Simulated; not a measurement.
GaN:
```
CELL_PARAMETERS angstrom
      0.00000     2.13404     2.13404
      2.13404     0.00000     2.13404
      2.13404     2.13404     0.00000
ATOMIC_POSITIONS crystal
  N  0.00000 0.00000 0.00000
  Ga 0.50000 0.50000 0.50000
```

Relaxed with PBE.

Task: Give charges and volumes of the independent atoms from Bader basins, PBE (plane waves, PAW).

Result: 

| atom | Bader charge (e) | Bader volume (Å³) |
|---|---|---|
| N1 | -1.64 | 11.4 |
| Ga2 | +1.64 | 8.0 |

Space group Fm-3m (rock salt). This is a known high-pressure phase of the composition, computed here at zero pressure and temperature. The PBE relaxation kept the symmetry of its start; phonons on a q-mesh show no instability.

Potentials: the later of the program's two PAW sets.
